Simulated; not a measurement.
Li (9R (Sm type)), relaxed and computed with several functionals (plane waves, PAW).

```
functional  a (Å)   c (Å)  V (Å³/atom)  B₀ by P(V) fit (GPa)  highest Γ mode, no LO–TO term (cm⁻¹)
----------  -----  ------  -----------  --------------------  ------------------------------------
LDA         2.994  21.973        18.95                  15.0                                   290
r²SCAN      3.095  22.758        20.97                  13.0                                   283
PBEsol      3.056  22.499        20.22                  13.6                                   282
```

Not the usual ambient phase: Li, 9R (Sm type). All cells were relaxed under the symmetry of their starts (and spin orders); stability against distortions was not tested throughout.

Potentials: the earlier of the program's two PAW sets. The files were generated under PBE; for other functionals the program regenerates the frozen cores, and for LDA and PBEsol the local potential too.

The program is a plane-wave DFT code.
